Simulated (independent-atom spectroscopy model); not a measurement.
# Angle-resolved photoemission from 1.5 nm NiO on InP

Simulated: angle-resolved photoelectron peak ratio of a uniform film on a substrate, with effective attenuation lengths from TPP-2M inelastic mean free paths (nominal band gaps) corrected for elastic scattering by the single-scattering albedo, Dirac-Hartree-Slater cross sections, magic-angle geometry in the dipole approximation. Angles are from the surface normal. Film NiO (6.21 g/cm³) on InP (4.81 g/cm³), photon energy 1486.7 eV, peaks Ni 2p3/2 (film) and In 3d5/2 (substrate).

Attenuation lengths: 1.05 nm for the film peak in the film, 1.60 nm for the substrate peak in the film and 1.98 nm in the substrate.

The ratio is R = R∞·[1 − exp(−d/(L_f cos θ))]/exp(−d/(L_s cos θ)), with L_f and L_s the first two lengths and R∞ = 1.447 the ratio of the bulk signals, which holds the third.

| emission angle (°) | film/substrate ratio |
| --- | --- |
| 0 | 2.81 |
| 10 | 2.87 |
| 20 | 3.07 |
| 30 | 3.45 |
| 40 | 4.16 |
| 45 | 4.73 |
| 50 | 5.55 |
| 55 | 6.80 |
